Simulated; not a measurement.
Given:

CsSnBr₃:
```cif
data_Br3CsSn
_chemical_formula_sum 'Cs1 Sn1 Br3'
_space_group_name_H-M_alt 'Pm-3m'
_space_group_IT_number 221
_space_group_name_Hall '-P 4 2 3'
_cell_length_a 5.87194
_cell_length_b 5.87194
_cell_length_c 5.87194
_cell_angle_alpha 90.000
_cell_angle_beta 90.000
_cell_angle_gamma 90.000
loop_
_atom_site_label
_atom_site_type_symbol
_atom_site_symmetry_multiplicity
_atom_site_Wyckoff_symbol
_atom_site_fract_x
_atom_site_fract_y
_atom_site_fract_z
_atom_site_occupancy
Cs1 Cs 1 a 0.00000 0.00000 0.00000 1
Sn1 Sn 1 b 0.50000 0.50000 0.50000 1
Br1 Br 3 c 0.00000 0.50000 0.50000 1
```

This is the HSE06-relaxed structure.

Q: All from plane-wave PAW HSE06, unless another level is named. Give the Bader charges.

A: Cs +0.90, Sn +1.24, Br -0.71 e.

The cell was relaxed with HSE06 under the symmetry of its start. The volume moved by 18 % from the starting guess, counting a PBEsol pre-relaxation. Scalar-relativistic: spin–orbit coupling is off unless named, which matters more the heavier the elements.

Potentials: the later of the program's two PAW sets.
